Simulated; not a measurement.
# TiAl3-type RaGe3

Method: PBEsol, scalar-relativistic; no spin polarisation; PAW, 600 eV, 10×10×10 k-mesh, Gaussian smearing of 0.05 eV. The datasets are the program's generated set soft_2.

```
CELL_PARAMETERS angstrom
-2.36963 2.36963 4.51408
2.36963 -2.36963 4.51408
2.36963 2.36963 -4.51408
ATOMIC_POSITIONS crystal
Ra 0.00000 0.00000 0.00000
Ge 0.50000 0.50000 0.00000
Ge 0.75000 0.25000 0.50000
Ge 0.25000 0.75000 0.50000
```

The cell came from substitution into a structure type; whether the compound takes it is for experiment to say.

**Question.** Which orbitals carry the states at the Fermi level, and how many states are there?

**Answer.** Within 0.1 eV of it: Ge 4p 90 % (shares among the projected shells). The density of states at the Fermi level is about 2.1 states/eV per cell, averaged over 0.3 eV.

Density of states (tetrahedra, averaged over 0.5 eV; states/eV per cell of 4 atoms; energy in eV from the Fermi level; projections on Löwdin-orthogonalised atomic orbitals, summed over sites):

```csv
E,total,Ge 4p,Ge 4s,Ra 6p,Ra 7s,Ra 6s
-6.60,2.71,0.18,2.34,0.15,0.02,0.00
-6.10,0.54,0.02,0.51,0.01,0.00,0.00
-5.60,0.00,0.00,0.00,0.00,0.00,0.00
-5.10,0.00,0.00,0.00,0.00,0.00,0.00
-4.60,0.00,0.00,0.00,0.00,0.00,0.00
-4.10,0.00,0.00,0.00,0.00,0.00,0.00
-3.60,0.20,0.17,0.01,0.00,0.01,0.00
-3.10,1.53,1.35,0.06,0.03,0.04,0.02
-2.60,1.91,1.65,0.11,0.04,0.05,0.02
-2.10,2.89,2.48,0.15,0.10,0.05,0.02
-1.60,2.65,2.26,0.14,0.11,0.02,0.01
-1.10,2.86,2.35,0.23,0.13,0.02,0.01
-0.60,2.42,2.00,0.17,0.07,0.01,0.01
-0.10,2.22,1.83,0.14,0.05,0.01,0.01
0.40,2.15,1.75,0.15,0.04,0.02,0.01
0.90,2.33,1.89,0.15,0.05,0.01,0.00
1.40,2.70,2.18,0.12,0.03,0.02,0.00
1.90,2.98,2.38,0.14,0.03,0.04,0.00
2.40,2.07,1.64,0.08,0.02,0.03,0.00
2.90,2.53,1.99,0.05,0.02,0.03,0.00
3.40,3.53,2.65,0.03,0.04,0.03,0.00
```

Spin–orbit coupling, which matters for such heavy elements, is left out.

The PBEsol single point behind this (4 atoms in its input) took 29 s (wall time) on 4 threads (processor not recorded). The program was a development build.
